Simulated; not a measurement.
Phonons of a relaxed structure of WC by density-functional perturbation theory (low response-accuracy setting, no LO–TO term) at Γ and zone-boundary points with q components 0 or ½ of the primitive reciprocal vectors. All values below come from r2SCAN (plane waves to 500 eV, PAW, scalar-relativistic). Γ-centred k-mesh 14×14×14, Fermi–Dirac smearing 0.05 eV. The values are rounded to 5 cm⁻¹; in metals and narrow-gap cells they move by 10 % and more with mesh and smearing.

```
CELL_PARAMETERS angstrom
      2.91216     0.00000     0.00000
     -1.45608     2.52201     0.00000
      0.00000     0.00000     2.83622
ATOMIC_POSITIONS crystal
  W  0.00000 0.00000 0.00000
  C  0.66667 0.33333 0.50000
```

Space group P-6m2 (No. 187), AFLOW prototype AB_hP2_187_d_a (B_h, as in WC).

```tsv
q	wavenumbers (cm⁻¹; i marks imaginary)
Γ	0 (×3), 570, 620 (×2)
M (½, 0, 0)	170, 190, 265, 610, 635, 705
A (0, 0, ½)	180 (×2), 290, 535 (×2), 755
L (½, 0, ½)	210, 235, 250, 640, 675, 690
```

No instability shows at these points (nothing beyond 15i cm⁻¹, the threshold used here). Other wavevectors were not sampled, so this does not prove stability.

No spin polarisation in the result.
